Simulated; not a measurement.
CuCl:
```
CuCl
1.0
    3.98109     0.00000     0.00000
   -1.99055     3.44773     0.00000
    0.00000     0.00000     8.96708
Cu Cl
3 3
Direct
  0.22006   0.00000   0.33333
  0.00000   0.22006   0.66667
  0.77994   0.77994   0.00000
  0.56283   0.00000   0.83333
  0.00000   0.56283   0.16667
  0.43717   0.43717   0.50000
```

Tensor components refer to the Cartesian frame of this cell.

### Question
Give the high-frequency dielectric tensor and the Born effective charge tensors of the independent atoms from DFPT, PBEsol in a plane-wave PAW code.

### Answer

ε∞:
```
4.35  0.00  0.00
0.00  4.35  0.00
0.00  0.00  4.76
```
Z* of atom 1 (Cu), rows: field, columns: displacement, in e:
```
 0.68   0.00   0.00
 0.00   0.83  -0.16
 0.00  -0.09   0.77
```
Z* of atom 4 (Cl), rows: field, columns: displacement, in e:
```
-0.69   0.00   0.00
 0.00  -0.82  -0.11
 0.00  -0.10  -0.77
```

Space group P3_121. The start of the workflow was typed in or built on a structure type; neither database checked (COD, Materials Project) lists it. It is not the phase usual at ambient conditions (space group No. 216). The cell was relaxed with PBEsol under the symmetry of its start; of distortions, only those at the zone centre were tested, and one mode there is weakly imaginary. The workflow began spin-polarised and lost its moments.

Potentials: the later of the program's two PAW sets.
